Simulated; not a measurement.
SnSe₂: do the settings matter for the field gradients?

Cell: a COD entry.

```cif
data_structure
_symmetry_space_group_name_H-M 'P 1'
_symmetry_Int_Tables_number 1
_cell_length_a 3.8110
_cell_length_b 3.8110
_cell_length_c 6.1360
_cell_angle_alpha 90.000
_cell_angle_beta 90.000
_cell_angle_gamma 120.000
_cell_volume 77.18
loop_
_atom_site_label
_atom_site_type_symbol
_atom_site_fract_x
_atom_site_fract_y
_atom_site_fract_z
_atom_site_occupancy
Sn1 Sn 0.00000 0.00000 0.00000 1
Se2 Se 0.33333 0.66667 0.24900 1
Se3 Se 0.66667 0.33333 0.75100 1
```

Atom numbers follow the list; atoms alike are taken as one site, whose name carries the number of the first.

Reference run. The numbers come from a DFT calculation (PBE, plane waves and PAW, scalar-relativistic, 420 eV cutoff, Γ-centred 13×13×7 k-points, Fermi–Dirac smearing 0.02 eV).

Question: The input is changed as follows: `basis.ecutrho_ratio`: not typed → 4; `hamiltonian.xc`: pbe → revpbe. What happens to V_zz (10²¹ V/m²) and η?

Answer: 

```json
{"site": "Sn", "atom": "1", "V_zz reference": "0.29", "η reference": "0.00", "V_zz changed": "0.25", "η changed": "0.00"}
{"site": "Se", "atom": "2", "V_zz reference": "-10.00", "η reference": "0.00", "V_zz changed": "-10.09", "η changed": "0.00"}
```

The largest change of V_zz is on Se, from -10.00 to -10.09. In per cent, |V_zz| changes by +1 on Se (all sites that start above 0.5). SCF iterations: 6 and 7.

On the reference run: The calculated pressure of 6 GPa (PBE) comes partly from the unrelaxed atoms: it is 2.6 GPa once they are relaxed in the same cell. The largest force is 0.8 eV/Å, so the atoms aren't at the calculated equilibrium and relaxing them would move these values. Without spin–orbit coupling (the program notes it for Sn) the gradients can shift by some per cent, and by up to a factor of two, as the program warns.

Timing: 3 timed runs behind this (inputs of 3 atoms) took 18 to 67 s of wall time each, on one thread of Arm Neoverse V2. Launch command: `dft run input.yaml --threads 1 --pin off --max-ram 3072MiB --backend cpu --events-out ev --progress --plain --runs-dir out`. The hosts were shared with other jobs. The program was a development build.
